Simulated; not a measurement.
Input:

Input:
```yaml
crystal:
  lattice:
    - [3.3965201842, 0.0, 0.0]
    - [0.0, 3.3965201842, 0.0]
    - [0.0, 0.0, 5.0549482081]
  atoms:
    - { symbol: Ga, position: [0.5, 0.5, 0.6284436237] }
    - { symbol: Cd, position: [0.0, 0.0, 0.1442478643] }
    - { symbol: O, position: [0.0, 0.5, 0.4659164774] }
    - { symbol: O, position: [0.5, 0.0, 0.4659164774] }
    - { symbol: O, position: [0.5, 0.5, 0.9856755572] }
kpoints:
  mp_grid: { grid: [12, 12, 8] }
hamiltonian:
  xc: lda
  pseudopotentials: { paw: { folder: ./paw }, kind: paw }
scf:
  occupations: { method: fermi_dirac, width: 0.1 }
phonons:
  method: dfpt
  response_accuracy: low
  eigenvectors: true
  rigid_motions: translations
```

Output (shortened):

```
Pseudopotential: Ga, paw, valence charge 13
Pseudopotential: Cd, paw, valence charge 20
Pseudopotential: O, paw, valence charge 6
Functional definition: SPW92
Crystal: 5 atoms, lattice volume = 58.316 Å³
Basis set: ecut = 420 eV, 1125 PW (Γ), exchange–correlation on 48×48×72 points (8 copies of the dense FFT grid, shifted against one another)
Bands: 31, of which v1, the nominal top of the filled ones, is band 26 counted from 1 (25 counted from 0)
Symmetry: 8 space group operations
k-points: 245 of 1152 (irreducible under 4 space group operations, time reversal used)
SCF iter   1: F=—  HF=-13490.030989 eV  |F-HF|=—  |Δ(HF+E_count)|=         —  Δρ=1.02e-1  dr2=4.56e0  ethr=3.10e-3  ⟨swp⟩=4.5  Hψ=26209  notcnv=0
preconditioner: auto → Kerker (q_TF=auto, 2.668 Å⁻¹)
SCF iter   2: F=—  HF=-13488.870583 eV  |F-HF|=—  |Δ(HF+E_count)|=    1.16e0  Δρ=4.38e-2  dr2=1.17e0  ethr=3.10e-3  ⟨swp⟩=2.1  Hψ=16798  notcnv=0  defer=120
SCF iter   3: F=—  HF=-13488.541070 eV  |F-HF|=—  |Δ(HF+E_count)|=   3.30e-1  Δρ=1.54e-2  dr2=2.64e-1  ethr=2.28e-3  ⟨swp⟩=2.2  Hψ=12071  notcnv=0  defer=125
SCF iter   4: F=—  HF=-13488.476882 eV  |F-HF|=—  |Δ(HF+E_count)|=   6.42e-2  Δρ=8.02e-3  dr2=8.53e-2  ethr=5.18e-4  ⟨swp⟩=2.0  Hψ=15241  notcnv=0  defer=196
SCF iter   5: F=—  HF=-13488.455090 eV  |F-HF|=—  |Δ(HF+E_count)|=   2.18e-2  Δρ=3.80e-3  dr2=2.78e-2  ethr=1.67e-4  ⟨swp⟩=2.0  Hψ=13061  notcnv=0  defer=196
SCF iter   6: F=—  HF=-13488.445115 eV  |F-HF|=—  |Δ(HF+E_count)|=   9.98e-3  Δρ=1.45e-3  dr2=2.55e-3  ethr=5.45e-5  ⟨swp⟩=2.2  Hψ=11772  notcnv=0  defer=198
SCF iter   7: F=—  HF=-13488.444851 eV  |F-HF|=—  |Δ(HF+E_count)|=   2.63e-4  Δρ=5.77e-4  dr2=2.76e-4  ethr=5.01e-6  ⟨swp⟩=2.4  Hψ=13643  notcnv=0  defer=198
SCF iter   8: F=—  HF=-13488.444792 eV  |F-HF|=—  |Δ(HF+E_count)|=   5.90e-5  Δρ=1.38e-4  dr2=1.53e-5  ethr=5.41e-7  ⟨swp⟩=2.2  Hψ=11591  notcnv=0  defer=198
SCF iter  16: F=-13488.444788 eV  HF=-13488.444788 eV  |F-HF|=1.82e-12  |Δ(HF+E_count)|=  3.46e-11  Δρ=9.41e-8  dr2=6.74e-12  ethr=1.00e-12  ⟨swp⟩=8.3  Hψ=38205  notcnv=0
the search or the solves at the SCF's close seem to have found levels that the self-consistency loop had missed (the run counts 1) …
SCF 1 converged in 16 iterations: F = -13488.444788 eV  dr2 = 6.74e-12
DFPT response loops at Γ: preconditioner auto → Kerker (q_TF=auto, 2.668 Å⁻¹) (partly filled bands, converged f_vac=0.040) …
SCF converged after 16 iterations
Free energy (F): -13488.444788 eV
Harris-Foulkes:  -13488.444788 eV  (|F-HF|=1.82e-12)
Internal energy: -13488.371617 eV  (E = F + TS)
E sigma→0 (E₀):  -13488.408202 eV
Entropy (-TS):   -0.073171 eV (-14.634 meV/atom)
Fermi energy:    8.968359 eV
--- Per-component energies (eV) ---
  E_band       = -444.611834
  E_kinetic    = 1053.646022
  E_local      = -5306.057339  (includes V_loc(G=0)·N_el)
  E_nonlocal   = 208.013554
  E_hartree    = 2619.053607
  E_xc         = -427.025371
  E_vxc        = -520.533000  (∫ρ·V_xc dr)
  E_paw        = -6343.006395  (= ΣΔE_a)
  E_vpaw       = -1117.790737  (= ΣTr[D̂ρ^β])
  E_aug_tail   = 0.002391  (compensation charges beyond the density's cutoff)
  E_ewald      = -5295.783901
  E_core_change = 2.785815  (= ΣΔE_core)
  E_smearing   = -0.073171  (= −TS)
  E_closure    =  0.000000  (closes the sum)
  Σ components = -13488.444788   (vs F -13488.444788, Δ=0.00e0)
  [band-id]    e_kinetic+e_local+e_nonlocal+2·e_hartree+e_vxc+e_vpaw+e_augmentation_tail = -444.611896   (vs E_band -444.611834, Δ=-6.15e-5)
--- Band table (eV; the first three rows and the last of 245) ---
  k-point 0: bands = ["-91.0205", "-52.2170", "-52.1581", "-52.1581", "-9.9713", "-7.5785", "-7.4298", "-3.8543", "-3.8543", "-3.5953", "-3.3594", "-2.7546", "2.0690", "2.4068", "2.4510", "2.4510", "3.0171", "3.5371", "4.7204", "4.7204", "8.0396", "8.1810", …
  k-point 1: bands = ["-91.0205", "-52.2170", "-52.1581", "-52.1581", "-9.9603", "-7.5902", "-7.4293", "-3.8545", "-3.8545", "-3.5953", "-3.3916", "-2.7554", "2.1347", "2.4035", "2.4334", "2.4334", "3.0171", "3.5943", "4.7700", "4.7700", "7.6933", "8.1191", …
  k-point 2: bands = ["-91.0205", "-52.2170", "-52.1581", "-52.1581", "-9.9332", "-7.6191", "-7.4281", "-3.8548", "-3.8548", "-3.5952", "-3.4663", "-2.7572", "2.2811", "2.3930", "2.3930", "2.3954", "3.0170", "3.7717", "4.8930", "4.8930", "7.0526", "7.9741", …
  k-point 244: bands = ["-91.0200", "-52.2159", "-52.1639", "-52.1639", "-8.3067", "-8.3067", "-7.3822", "-3.8351", "-3.7759", "-3.3704", "-3.3200", "-3.3200", "0.6094", "2.4368", "2.5789", "2.5789", "3.1517", "3.1765", "4.3522", "5.1140", "5.1140", "7.1334", …
--- Phonons (Γ-DFPT): 9 representative perturbations + reference, on 245 of 1152 k-points (Σ response iterations 30) ---
  ASR residual: 5.183e-5 → 0.000e0 eV/Å²; symmetrization residual: 1.124e-5 eV/Å²
  ASR residual per site (eV/Å²): 3.50e-5 1.88e-5 5.18e-5 5.18e-5 2.89e-5
  Γ frequencies (cm⁻¹): 0.00 0.00 0.00 18.24 18.24 135.60 135.60 181.83 301.27 312.13 312.13 428.76 652.36 677.35 677.35
  non-analytic LO–TO correction: not included (Born effective charges unavailable; polar crystals: no LO–TO splitting at Γ)
```

Cost: around 4 core-minutes (rough) on shared cores.

Space group P4mm. The start of the workflow was typed in or built on a structure type; neither database checked (COD, Materials Project) lists it. Whether it is the stable phase at ambient conditions was not checked. The cell was relaxed with LDA under the symmetry of its start; its stability against distortions is not shown here. With an odd number of electrons in the cell and no spin polarisation, the count alone makes it a metal. As this level gives no gap, phonon frequencies hold no LO–TO term and depend on the k-mesh and smearing (Fermi–Dirac, 0.1 eV here). Scalar-relativistic: spin–orbit coupling is off unless named, which matters more the heavier the elements.

Potentials: the earlier of the program's two PAW sets. The files were generated under PBE; for other functionals the program regenerates the frozen cores, and for LDA and PBEsol the local potential too.

The program is a plane-wave DFT code.
